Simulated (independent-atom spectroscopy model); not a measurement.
## MgZn₂As₂O₈: electron backscattering and penetration

Material: MgZn₂As₂O₈, density 3.992 g/cm³ (from a DFT-relaxed cell). Monte Carlo simulation with 6000 electron tracks, free-atom Dirac elastic cross sections and the Joy-Luo stopping power; no straggling, secondaries or channelling.

Beam tilt 45° from the normal.

```
beam (keV)  backscatter coefficient  mean exit energy / beam energy  depth holding 99 % of tracks (nm)  median deposition depth (nm)  radius holding 90 % of exits (nm)
         5                     0.34                            0.70                                210                            61                                130
        15                     0.35                            0.70                               1300                           380                                850
        50                     0.36                            0.70                              10000                          3000                               6600
```

Run: 1.8 s of CPU time on 1 thread of Intel(R) Xeon(R) Processor @ 2.60GHz (shared host), peak memory 0.87 GiB.
